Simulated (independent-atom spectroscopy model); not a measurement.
## Ion backscattering of ErCrO₄

Material: ErCrO₄, density 6.084 g/cm³ (from a cell in the Crystallography Open Database). Calculated for a thin film: kinematic factor at the mean atomic weight, Rutherford cross section in the laboratory frame with L'Ecuyer screening, area = atoms × cross section. Energy loss, isotope splitting and nuclear resonances are left out, resolution is ideal, and atoms about as light as the ion give no peak.

Conditions: 2.3 MeV ⁴He ions, scattering angle 170°.

| energy (keV) | assignment | relative intensity | kinematic factor | cross section (b/sr) |
| --- | --- | --- | --- | --- |
| 834 | O | 4.9 | 0.3625 | 0.0560 |
| 1693 | Cr | 12.4 | 0.7362 | 0.565 |
| 2092 | Er | 100.0 | 0.9094 | 4.54 |

Q: How do the shares of the listed intensity compare with the atomic fractions?

A: Er: 85.2 % of the intensity, 16.7 % of the atoms; Cr: 10.6 % of the intensity, 16.7 % of the atoms; O: 4.2 % of the intensity, 66.7 % of the atoms. The Rutherford cross section grows roughly as Z².
